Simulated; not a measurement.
CsSrF3 (cubic perovskite, Pm-3m) under volume change, the unnamed program at the r²SCAN level (PAW), scaled uniformly.

```csv
V (Å³/atom),E − E(relaxed) (meV/atom),P (GPa),gap on the k-mesh (eV)
19.677,29.3,5.29,7.54
20.326,12.2,3.21,7.42
20.975,2.9,1.47,7.30
21.624,0.0,0.00,7.17
22.272,(withheld),(withheld),(withheld)
22.921,(withheld),(withheld),(withheld)
23.570,20.8,-3.15,6.75
```

Some entries are withheld; supply them.


- 22.921, E − E(relaxed) (meV/atom): 9.7
- 22.921, P (GPa): -2.27
- 22.921, gap on the k-mesh (eV): 6.89
- 22.272, E − E(relaxed) (meV/atom): 2.6
- 22.272, P (GPa): -1.24
- 22.272, gap on the k-mesh (eV): 7.04

What does a third-order Birch–Murnaghan fit give for V₀, B₀ and B′?

V₀ = 21.62 Å³/atom, B₀ = 44.8 GPa, B′ = 4.8.

How does the gap respond to pressure near equilibrium?

dE_g/d ln V ≈ -4.4 eV, so dE_g/dP = −(dE_g/d ln V)/B₀ ≈ 99 meV/GPa (for the gap sampled on this mesh).

The first step of the workflow began from a Materials Project structure, measured or hypothetical; the Crystallography Open Database copy checked does not list it. Whether it is the stable phase at ambient conditions was not checked. The cell was relaxed with r²SCAN under the symmetry of its start; its stability against distortions is not shown here. Spin–orbit coupling is left out wherever it is not named.

Potentials: the later of the program's two PAW sets.
